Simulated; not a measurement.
ZnCl2 in space group I-42d (No. 122; Cl on 8d, Zn on 4a), PBE (plane waves, PAW). The conduction-band minimum lies at Γ, with 1 equivalent valley. Second derivatives d²E/dk² of the lowest band at one valley (eV·Å²), along Cartesian directions:

```
direction  d²E/dk²
---------  -------
[100]        14.48
[010]        14.48
[001]        15.81
[110]        14.48
[101]        15.14
[011]        15.14
```

Find the principal effective masses, the density-of-states mass and the conductivity mass.

Off-diagonal terms follow from H_xy = H[110] − (H_xx + H_yy)/2, and m*/mₑ = 7.620 eV·Å² over each eigenvalue: 0.48, 0.53, 0.53. One valley's DOS mass (m₁m₂m₃)^(1/3) = 0.51, conductivity mass 3/(Σ 1/mᵢ) = 0.51 mₑ.

What effective density of states Nc follows at 300 K for parabolic valleys?

Nc = 2.509e19 × 1 × (0.51)^(3/2) ≈ 9.1e18 cm⁻³.

Its axis ratio c/a = 1.70 departs by over 6 % from that of the usual cell of this phase: another minimum, or an error of the functional. The PBE relaxation kept the symmetry of its start; its stability against distortions is not shown here. The volume lies over 15 % above that of the usual cell of this phase: another minimum, or an error of the functional.

Potentials: the later of the program's two PAW sets.

Edges and masses are those of Kohn–Sham bands, whose gap is no quasiparticle gap.
